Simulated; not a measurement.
Data sheet: SiOs (DFT)

SiOs (CsCl type, space group No. 221), a = b = c = 2.919 Å, α = β = γ = 90.00°.

Space group Pm-3m (No. 221), CsCl type; conventional cell a = b = c = 2.919 Å, α = β = γ = 90.00°.

Method: DFT-LDA with PAW potentials. The cell and atoms are relaxed at this level. Other levels are named where they apply.

**Cell and energy**

```json
{
 "volume_per_atom": "12.44 Å³",
 "density": "14.57 g/cm³",
 "Formation energy from the elements (no fitted shifts)": "-0.40 eV/atom"
}
```

**Electronic structure**

```json
{
 "electronic_character": "metallic (no gap)",
 "Density of states at the Fermi level": "0.12 states/eV per atom (mean over ±0.08 eV)"
}
```

**Mechanics**

```json
{
  "Bulk modulus (Birch–Murnaghan fit)": "3180 kbar",
  "Pressure derivative B′": "4.7",
  "Elastic constants (relaxed ions, GPa)": "C11 = 629, C12 = 167, C44 = 107",
  "mechanical_stability": "stable (all eigenvalues of C positive)",
  "hill_bulk_and_shear_moduli": "321 and 147 GPa",
  "Young's modulus": "382 GPa",
  "Poisson's ratio": "0.30",
  "debye_temperature_from_the_elastic_constants": "455 K"
}
```

**Phonons**

```json
{
 "highest_zone_centre_frequency": "244 cm⁻¹",
 "zone_centre_stability": "no imaginary mode at Γ"
}
```

The first step of the workflow began from a Materials Project structure, measured or hypothetical; the Crystallography Open Database copy checked does not list it. COD files the formula under space group No. 198, so this cell is another polymorph or a model. Its standing as an ambient phase is unchecked. Symmetry was held in the LDA relaxation. The run is not spin-polarised. As this level gives no gap, shear constants depend on the k-mesh and smearing (Fermi–Dirac, 0.1 eV here). As this level gives no gap, phonon frequencies hold no LO–TO term and depend on the k-mesh and smearing (Fermi–Dirac, 0.1 eV here). The references are the lowest solids computed at this level, not always the standard phases. Spin–orbit coupling is left out wherever it is not named.

Potentials: the earlier of the program's two PAW sets. The files were generated under PBE; for other functionals the program regenerates the frozen cores, and for LDA and PBEsol the local potential too.
